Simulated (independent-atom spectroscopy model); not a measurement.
Calculated for a thin film: kinematic factor at the mean atomic weight, Rutherford cross section in the laboratory frame with L'Ecuyer screening, area = atoms × cross section. Energy loss, isotope splitting and nuclear resonances are left out, resolution is ideal, and atoms about as light as the ion give no peak. Conditions: 2 MeV ⁴He ions, scattering angle 120°.

Q: Which composition gives this spectrum?

```csv
energy (keV),relative intensity
1607,30.1
1812,100.0
```

In this model the signal per atom, relative to the largest, is 0.241 for the peak at 1607, 1.00 for the peak at 1812.

A. Mn₂Sb
B. Mn₃Sb₈
C. Mn₅Sb
D. Mn₅Sb₄

A: D. Assignments: 1607 Mn, 1812 Sb. Intensity over signal per atom gives Mn 30.1/0.241 ≈ 120, Sb 100.0/1.00 ≈ 100, in the ratio 5 : 4.
